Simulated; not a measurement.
AlBRu3:
```cif
data_AlBRu3
_chemical_formula_sum 'Al1 Ru3 B1'
_space_group_name_H-M_alt 'P 1'
_space_group_IT_number 1
_cell_length_a 4.05069
_cell_length_b 4.05069
_cell_length_c 4.05069
_cell_angle_alpha 90.000
_cell_angle_beta 90.000
_cell_angle_gamma 90.000
loop_
_space_group_symop_operation_xyz
  'x, y, z'
loop_
_atom_site_label
_atom_site_type_symbol
_atom_site_fract_x
_atom_site_fract_y
_atom_site_fract_z
_atom_site_occupancy
Al1 Al 0.00000 0.00000 0.00000 1
Ru1 Ru 0.00000 0.50000 0.50000 1
Ru2 Ru 0.50000 0.00000 0.50000 1
Ru3 Ru 0.50000 0.50000 0.00000 1
B1 B 0.50000 0.50000 0.50000 1
```

Relaxed with PBE.

### Question
Which orbitals make up the states near the Fermi level in PBE (plane waves, PAW)?

### Answer
Within 0.5 eV of the Fermi level: Ru 4d 89 %. Projections are on Löwdin-orthogonalised atomic valence shells; empty p or d shells of many metals are not among them.

### Question
Tabulate the density of states.

### Answer
States/eV per cell of 5 atoms, in 0.25 eV bins, energy from the Fermi level.

| E (eV) | total | Ru 4d | B 2p | Al 3p |
|---|---|---|---|---|
| -7.85 | 0.62 | 0.20 | 0.05 | 0.01 |
| -7.60 | 0.47 | 0.16 | 0.05 | 0.01 |
| -7.35 | 0.35 | 0.13 | 0.04 | 0.00 |
| -7.10 | 0.44 | 0.18 | 0.03 | 0.01 |
| -6.85 | 0.51 | 0.20 | 0.03 | 0.01 |
| -6.60 | 0.84 | 0.32 | 0.09 | 0.02 |
| -6.35 | 2.17 | 0.73 | 0.45 | 0.06 |
| -6.10 | 4.01 | 1.33 | 1.02 | 0.19 |
| -5.85 | 2.22 | 1.03 | 0.42 | 0.08 |
| -5.60 | 1.66 | 0.89 | 0.30 | 0.03 |
| -5.35 | 2.10 | 1.12 | 0.40 | 0.05 |
| -5.10 | 2.20 | 1.16 | 0.51 | 0.07 |
| -4.85 | 2.58 | 1.34 | 0.62 | 0.15 |
| -4.60 | 3.56 | 2.15 | 0.71 | 0.25 |
| -4.35 | 4.48 | 3.21 | 0.80 | 0.18 |
| -4.10 | 4.30 | 3.53 | 0.49 | 0.11 |
| -3.85 | 3.22 | 2.42 | 0.28 | 0.30 |
| -3.60 | 3.86 | 2.72 | 0.19 | 0.60 |
| -3.35 | 6.95 | 5.13 | 0.21 | 1.18 |
| -3.10 | 5.61 | 4.06 | 0.22 | 1.01 |
| -2.85 | 5.25 | 3.84 | 0.37 | 0.78 |
| -2.60 | 4.62 | 3.59 | 0.33 | 0.51 |
| -2.35 | 5.89 | 4.96 | 0.29 | 0.43 |
| -2.10 | 4.62 | 4.05 | 0.16 | 0.30 |
| -1.85 | 1.87 | 1.54 | 0.12 | 0.14 |
| -1.60 | 4.86 | 4.42 | 0.14 | 0.14 |
| -1.35 | 5.84 | 5.13 | 0.15 | 0.29 |
| -1.10 | 4.18 | 3.50 | 0.12 | 0.31 |
| -0.85 | 5.32 | 4.54 | 0.15 | 0.21 |
| -0.60 | 6.58 | 5.83 | 0.20 | 0.11 |
| -0.35 | 6.01 | 5.61 | 0.11 | 0.08 |
| -0.10 | 7.07 | 6.37 | 0.24 | 0.12 |
| 0.15 | 5.36 | 4.49 | 0.17 | 0.15 |
| 0.40 | 2.00 | 1.74 | 0.03 | 0.03 |
| 0.65 | 1.40 | 1.36 | 0.01 | 0.01 |
| 0.90 | 2.01 | 1.96 | 0.01 | 0.01 |
| 1.15 | 2.76 | 2.72 | 0.01 | 0.02 |
| 1.40 | 1.80 | 1.76 | 0.01 | 0.02 |
| 1.65 | 0.63 | 0.52 | 0.01 | 0.10 |
| 1.90 | 1.01 | 0.71 | 0.04 | 0.22 |
| 2.15 | 2.30 | 1.50 | 0.15 | 0.51 |
| 2.40 | 3.97 | 2.40 | 0.39 | 0.82 |
| 2.65 | 2.11 | 1.08 | 0.32 | 0.43 |
| 2.90 | 1.94 | 0.87 | 0.35 | 0.39 |
| 3.15 | 1.89 | 0.72 | 0.41 | 0.34 |
| 3.40 | 2.28 | 0.64 | 0.51 | 0.41 |
| 3.65 | 2.44 | 0.64 | 0.49 | 0.40 |
| 3.90 | 2.18 | 0.60 | 0.42 | 0.32 |
| 4.15 | 1.37 | 0.38 | 0.35 | 0.26 |
| 4.40 | 1.06 | 0.27 | 0.32 | 0.26 |
| 4.65 | 2.44 | 0.68 | 0.76 | 0.38 |

Space group Pm-3m (cubic perovskite). The start of the workflow was typed in or built on a structure type; neither database checked (COD, Materials Project) lists it. Its standing as an ambient phase is unchecked. The cell was relaxed with PBE under the symmetry of its start; its stability against distortions is not shown here. No spin polarisation was allowed. Scalar-relativistic: spin–orbit coupling is off unless named, which matters more the heavier the elements.

Potentials: the earlier of the program's two PAW sets.
